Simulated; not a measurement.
TlBr (space group Cmcm)

```cif
data_Br4Tl4
_chemical_formula_sum 'Tl4 Br4'
_space_group_name_H-M_alt 'Cmcm'
_space_group_IT_number 63
_space_group_name_Hall '-C 2c 2'
_cell_length_a 4.34037
_cell_length_b 12.15518
_cell_length_c 4.86685
_cell_angle_alpha 90.000
_cell_angle_beta 90.000
_cell_angle_gamma 90.000
loop_
_space_group_symop_operation_xyz
  'x, y, z'
  '-x, -y, -z'
  '-x, -y, z+1/2'
  'x, y, -z+1/2'
  'x, -y, -z'
  '-x, y, z'
  '-x, y, -z+1/2'
  'x, -y, z+1/2'
  'x+1/2, y+1/2, z'
  '-x+1/2, -y+1/2, -z'
  '-x+1/2, -y+1/2, z+1/2'
  'x+1/2, y+1/2, -z+1/2'
  'x+1/2, -y+1/2, -z'
  '-x+1/2, y+1/2, z'
  '-x+1/2, y+1/2, -z+1/2'
  'x+1/2, -y+1/2, z+1/2'
loop_
_atom_site_label
_atom_site_type_symbol
_atom_site_symmetry_multiplicity
_atom_site_Wyckoff_symbol
_atom_site_fract_x
_atom_site_fract_y
_atom_site_fract_z
_atom_site_occupancy
Tl1 Tl 4 c 0.00000 0.39054 0.25000 1
Br1 Br 4 c 0.00000 0.13621 0.25000 1
```
(The calculation used a cell of 4 atoms; values per cell refer to that cell.)

E(V) scan at fixed shape, V₀ the volume above. The atoms relax within the cell's symmetry.

Calculation: PBEsol (plane waves to 420 eV, PAW, scalar-relativistic). k mesh 8×8×7 (Γ-centred), Fermi-Dirac smearing 0.05 eV. Energies are smeared free energies. Compression counts positive. Spin-orbit coupling is left out, though Tl is heavy. This structure of TlBr comes from the Materials Project and wasn't matched to a measured cell, so whether it has been observed is unchecked; the measured ambient cells at hand have space group No. 221. TlBr was relaxed with its symmetry unable to fall. ΔE is measured from the relaxed starting cell.

```
V (Å³/atom)  P (GPa)  ΔE (meV/atom)
-----------  -------  -------------
28.886          2.95              …
29.688          2.01           13.8
30.491          1.22              …
31.293          0.55            1.3
32.096         -0.01            0.0
32.898         -0.48            1.3
33.700         -0.87              …
34.503         -1.18              …
35.305         -1.46           16.5
```

Complete the blanks.


- 28.886, ΔE (meV/atom): 26.2
- 30.491, ΔE (meV/atom): 5.7
- 33.700, ΔE (meV/atom): 4.7
- 34.503, ΔE (meV/atom): 9.9

(A scan under strain: stresses follow from slopes of the energy per volume, elastic moduli from its curvatures.)
